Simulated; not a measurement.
Values for one crystal, relaxed and computed with an electronic-structure code at the r²SCAN level (PAW); other levels are named.

- Volume per atom: 9.08 Å³
- Electronic character: metallic (no gap)
- Formation energy from the elements (no fitted shifts): 0.43 eV/atom
- Density of states at the Fermi level: 0.65 states/eV per atom (mean over ±0.08 eV)

Question: Which of these materials gives this?
(A) LuNiC2, Amm2 (Lu on 2a, Ni on 2b, C on 4e)
(B) La2TaReN6, Fm-3m (La on 8c, Ta on 4b, Re on 4a, N on 24e)
(C) NiSb, NiAs type
(D) CoNiN2, R-3m (Co on 3b, Ni on 3a, N on 6c)

Answer: D, CoNiN2, R-3m (Co on 3b, Ni on 3a, N on 6c)

The start of the workflow was typed in or built on a structure type; neither database checked (COD, Materials Project) lists it. Its standing as an ambient phase is unchecked. Symmetry was held in the r²SCAN relaxation; whether a distortion lowers the energy is not shown. Spin order of the final state: ferromagnetic, the only order run, not a proven ground state. Its formation energy is positive at this level, so the cell may be metastable or incomplete. Other orbital occupations within this spin state were not tried. No Hubbard U is applied. The references are the lowest solids computed at this level, not always the standard phases (solids in place of the gases).

Potentials: the later of the program's two PAW sets.
